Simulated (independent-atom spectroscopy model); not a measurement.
Simulated without chemical shifts from Dirac-Slater cross sections, dipole angular factors and TPP-2M paths; analyser transmission is flat. The TPP-2M gap parameter is set to 0, which shortens the paths if the solid is an insulator. Listed are full shells bound by more than 14 eV, with kinetic energy above 150 eV and area above 1 % of the strongest (a doublet is listed only if both partners pass the cuts on binding and kinetic energy, and then whole if its stronger partner passes 1 %); Auger lines and the 2s levels of N, O and F are left out, and shallow levels are bands in real solids. Conditions: photon energy 1486.7 eV, 45° between source and analyser; density 4.692 g/cm³.

**Question.** Every element of the compound shows at least one peak. Which elements are present, and in what ratio?

```
binding energy (eV)  relative intensity
               18.0                 7.2
               44.5                 9.6
               50.7                77.4
               53.4                60.8
               58.0                 4.2
               84.0                 4.1
              200.0                60.5
              202.0                31.0
              270.0                58.3
              278.5               100.0
              293.1                69.0
              470.7                44.7
              549.1                16.3
              658.2                12.4
```

In this model the signal per atom, relative to the largest, is 0.151 for the peak at 200.0, 1.00 for the peak at 278.5.

**Answer.** OsCl₄. Assignments: 18.0 Cl 3s, 44.5 Os 5p3/2, 50.7 Os 4f7/2, 53.4 Os 4f5/2, 58.0 Os 5p1/2, 84.0 Os 5s, 200.0 Cl 2p3/2, 202.0 Cl 2p1/2, 270.0 Cl 2s, 278.5 Os 4d5/2, 293.1 Os 4d3/2, 470.7 Os 4p3/2, 549.1 Os 4p1/2, 658.2 Os 4s. Intensity over signal per atom gives Cl 60.5/0.151 ≈ 400, Os 100.0/1.00 ≈ 100, in the ratio 4 : 1.
